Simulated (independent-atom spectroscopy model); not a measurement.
# Ion backscattering of La₂Ti₃Bi₂O₁₂

Material: La₂Ti₃Bi₂O₁₂, density 6.927 g/cm³ (from a DFT-relaxed cell). Simulated ion backscattering from a thin film (Rutherford cross sections with L'Ecuyer screening, mean atomic weights, no energy loss or resonances); ideal resolution, and atoms about as light as the ion give no peak.

Conditions: 2 MeV ⁴He ions, scattering angle 160°.

```csv
energy (keV),assignment,relative intensity,kinematic factor,cross section (b/sr)
742,O,5.0,0.3708,0.0780
1445,Ti,10.6,0.7224,0.656
1788,La,47.5,0.8942,4.42
1857,Bi,100.0,0.9284,9.31
```

Q: How do the shares of the listed intensity compare with the atomic fractions?

A: Bi: 61.3 % of the intensity, 10.5 % of the atoms; La: 29.1 % of the intensity, 10.5 % of the atoms; Ti: 6.5 % of the intensity, 15.8 % of the atoms; O: 3.1 % of the intensity, 63.2 % of the atoms. The Rutherford cross section grows roughly as Z².
